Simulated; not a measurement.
Input:

Input:
```yaml
crystal:
  lattice:
    - [2.9931322742, 0.0, 0.0]
    - [0.0, 2.9931322742, 0.0]
    - [0.0, 0.0, 2.9931322742]
  atoms:
    - { symbol: Al, position: [0.0, 0.0, 0.0] }
    - { symbol: Ir, position: [0.5, 0.5, 0.5] }
kpoints:
  mp_grid: { grid: [14, 14, 14] }
  band_path:
    path:
      - [[0.0, 0.0, 0.0], [0.0, 0.5, 0.0], [0.5, 0.5, 0.0], [0.0, 0.0, 0.0], [0.5, 0.5, 0.5], [0.0, 0.5, 0.0]]  # Γ-X-M-Γ-R-X
      - [[0.5, 0.5, 0.5], [0.5, 0.5, 0.0]]  # R-M
    npoints: 18
hamiltonian:
  xc: r2scan
  pseudopotentials: { kind: paw }
scf:
  n_extra_bands: 8
  convergence: { dr2_threshold: 0.0000000001 }
  occupations: { method: gaussian, width: 0.1 }
checkpoint: { write: metal.run }
output:
  forces: true
  stress: true
  eigenvalues: true
  cutoff_correction: 700 eV
  dos:
    e_range: [-15.0, 12.0]
    de: 0.05
    nscf_kmesh: { grid: [21, 21, 21] }
    projected: { site_lists: { cell: [Al, Ir] } }
```

Output (shortened):

```
Pseudopotential: Al, paw, valence charge 3
Pseudopotential: Ir, paw, valence charge 17
Functional definition: r2SCAN
Crystal: 2 atoms, lattice volume = 26.815 Å³
Basis set: ecut = 500 eV, 691 PW (Γ), exchange–correlation on 96×96×96 points (64 copies of the dense FFT grid, shifted against one another)
Bands: 18, of which v1, the nominal top of the filled ones, is band 10 counted from 1 (9 counted from 0)
Symmetry: 48 space group operations
Space group: Pm-3m (ITA 221), of the structure as read, at distance tolerance 3.0e-5 Å
k-points: 120 of 2744
SCF iter   1: F=—  HF=-12491.182284 eV  |F-HF|=—  |Δ(HF+E_count)|=         —  Δρ=1.22e-2  dr2=5.13e-2  dr2_τ=6.99e-2  ethr=1.77e-3  ⟨swp⟩=5.1  Hψ=10393  notcnv=0  defer=105
preconditioner: auto → none
SCF iter   2: F=—  HF=-12491.211916 eV  |F-HF|=—  |Δ(HF+E_count)|=   2.96e-2  Δρ=5.48e-3  dr2=7.44e-3  dr2_τ=1.48e-3  ethr=2.56e-4  ⟨swp⟩=2.0  Hψ=3776  notcnv=0  defer=278
SCF iter   3: F=—  HF=-12491.210471 eV  |F-HF|=—  |Δ(HF+E_count)|=   1.45e-3  Δρ=1.34e-3  dr2=2.77e-4  dr2_τ=5.51e-5  ethr=3.72e-5  ⟨swp⟩=1.4  Hψ=2168  notcnv=0  defer=278
SCF iter   4: F=—  HF=-12491.210476 eV  |F-HF|=—  |Δ(HF+E_count)|=   5.59e-6  Δρ=2.67e-4  dr2=1.66e-5  dr2_τ=2.36e-6  ethr=1.39e-6  ⟨swp⟩=2.2  Hψ=2451  notcnv=0  defer=278
SCF iter   5: F=—  HF=-12491.210474 eV  |F-HF|=—  |Δ(HF+E_count)|=   2.27e-6  Δρ=3.72e-5  dr2=2.03e-7  dr2_τ=4.39e-8  ethr=8.31e-8  ⟨swp⟩=2.2  Hψ=2464  notcnv=0  defer=278
SCF iter   6: F=—  HF=-12491.210474 eV  |F-HF|=—  |Δ(HF+E_count)|=   3.61e-8  Δρ=3.50e-6  dr2=1.57e-9  dr2_τ=3.92e-10  ethr=1.02e-9  ⟨swp⟩=2.2  Hψ=2670  notcnv=0  defer=278
SCF iter   7: F=-12491.210474 eV  HF=-12491.210474 eV  |F-HF|=2.36e-11  |Δ(HF+E_count)|=  4.62e-10  Δρ=6.83e-7  dr2=7.03e-11  dr2_τ=9.93e-12  ethr=1.00e-12  ⟨swp⟩=8.3  Hψ=9089  notcnv=0
SCF 1 converged in 7 iterations: F = -12491.210474 eV  dr2 = 7.03e-11
NSCF: frozen V_eff on 110 k-points
NSCF: frozen V_eff on 286 k-points
SCF converged after 7 iterations
Free energy (F): -12491.210474 eV
Harris-Foulkes:  -12491.210474 eV  (|F-HF|=2.36e-11)
Internal energy: -12491.208434 eV  (E = F + TS)
E sigma→0 (E₀):  -12491.209454 eV
Entropy (-TS):   -0.002040 eV (-1.020 meV/atom)
Estimated correction to a cutoff of 700 eV: -0.002693 eV
Fermi energy:    19.010124 eV
--- Per-component energies (eV) ---
  E_band       = -178.308825
  E_kinetic    = 652.899990
  E_local      = -1632.092013  (includes V_loc(G=0)·N_el)
  E_nonlocal   = 83.011285
  E_hartree    = 654.158577
  E_xc         = -294.870650
  E_vxc        = -369.338075  (∫ρ·V_xc dr)
  E_paw        = -9723.337930  (= ΣΔE_a)
  E_vpaw       = -243.821444  (= ΣTr[D̂ρ^β])
  E_aug_tail   = -0.000017  (compensation charges beyond the density's cutoff)
  E_vtau       = 22.714052  (kinetic-family band-sum trace: ∫τ·v_τ [+ j·A + Jᵃ·Aᵃ] dr)
  E_ewald      = -2230.600675
  E_core_change = -0.377002  (= ΣΔE_core)
  E_smearing   = -0.002040  (= −TS)
  E_closure    = 0.000000  (closes the sum)
  Σ components = -12491.210474   (vs F -12491.210474, Δ=0.00e0)
  [band-id]    e_kinetic+e_local+e_nonlocal+2·e_hartree+e_vxc+e_vpaw+e_augmentation_tail+e_vtau = -178.309068   (vs E_band -178.308825, Δ=-2.42e-4)
--- Forces (eV/Å), atoms counted from 1 ---
  atom   1  Al     0.00000000     0.00000000     0.00000000
  atom   2  Ir     0.00000000     0.00000000     0.00000000
  max |Σ_I F_I| component: 0.0 eV/Å
--- Stress (GPa, compression-positive) ---
        0.000039       0.000000       0.000000
        0.000000       0.000039       0.000000
        0.000000       0.000000       0.000039
  P = ⅓ Tr σ = 0.0000 GPa (0.000 kbar)
--- Band table (eV; the first three rows and the last of 120) ---
  k-point 0: bands = ["-75.8988", "-32.1438", "-32.1438", "-32.1438", "5.9897", "12.8042", "12.8042", "16.9408", "16.9408", "16.9408", "23.4667", "23.4667", "23.4667", "29.2177", "29.2177", "31.6166", "37.7079", "37.7079"]
  k-point 1: bands = ["-75.8984", "-32.1527", "-32.1432", "-32.1432", "6.0990", "12.8411", "12.8463", "16.8005", "16.8005", "16.9547", "22.9306", "23.6867", "23.6867", "28.9243", "29.5673", "32.0268", "37.4744", "37.4744"]
  k-point 2: bands = ["-75.8975", "-32.1772", "-32.1411", "-32.1411", "6.4213", "12.9439", "12.9468", "16.4438", "16.4438", "16.9939", "21.7892", "24.2810", "24.2810", "28.1856", "30.0705", "33.3403", "36.6893", "36.6893"]
  k-point 119: bands = ["-75.8792", "-32.2809", "-32.2809", "-32.2809", "11.7122", "11.7122", "11.7122", "18.8274", "18.8274", "20.4576", "20.9615", "20.9615", "20.9615", "25.9615", "26.9247", "26.9247", "26.9247", "44.3897"]
```

Cost: very roughly 18 core-seconds on shared cores.

The workflow started from a Materials Project entry (that database holds measured and hypothetical structures alike); the Crystallography Open Database copy checked does not list it. The cell is AlIr in the ordered CsCl (B2) structure. The cell was relaxed with r²SCAN under the symmetry of its start; its stability against distortions is not shown here. The run is not spin-polarised. Scalar-relativistic: spin–orbit coupling is off unless named, which matters more the heavier the elements.

Potentials: the later of the program's two PAW sets.

The program is a plane-wave DFT code.
